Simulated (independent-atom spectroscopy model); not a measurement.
# SrAg₂: microprobe k-ratios

Material: SrAg₂, density 6.566 g/cm³ (from a cell in the Crystallography Open Database). Simulated microprobe data: single-scattering Monte Carlo (8000 tracks, Dirac elastic cross sections, Joy-Luo stopping), k-ratios against notional pure-element standards, absorption on the way out, no fluorescence or Coster-Kronig feeding. H to Be give no line.

Beam 15 keV at normal incidence, take-off angle 52.5°.

```tsv
line	mass share (%)	k-ratio	k / mass fraction	escaping fraction	mean depth (nm)
Sr Lα	28.9	0.258	0.89	0.74	260
Ag Lα	71.1	0.666	0.94	0.85	250
```

Run: 0.68 s of CPU time on 1 thread of Intel(R) Xeon(R) Processor @ 2.60GHz (shared host), peak memory 0.87 GiB. The time includes the standards where they had not yet been cached.
